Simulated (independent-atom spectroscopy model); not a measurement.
**Rb₂TlInF₆: ion backscattering**

Material: Rb₂TlInF₆, density 4.644 g/cm³ (from a DFT-relaxed cell). Simulated ion backscattering from a thin film (Rutherford cross sections with L'Ecuyer screening, mean atomic weights, no energy loss or resonances); ideal resolution, and atoms about as light as the ion give no peak.

Input settings:

```yaml
task: "rbs"
elements: ["Rb", "Tl", "In", "F"]
counts: [2, 1, 1, 6]
density: 4.644   # g/cm^3
ion: "He"
ion_energy: 1.0   # MeV
scattering_angle: 150   # deg
```

Conditions: 1 MeV ⁴He ions, scattering angle 150°.

```
energy (keV)  assignment  relative intensity  kinematic factor  cross section (b/sr)
         450           F                 7.1            0.4498                 0.445
         840          Rb                42.6            0.8395                  8.02
         878          In                37.2            0.8780                  14.0
         930          Tl               100.0            0.9295                  37.7
```
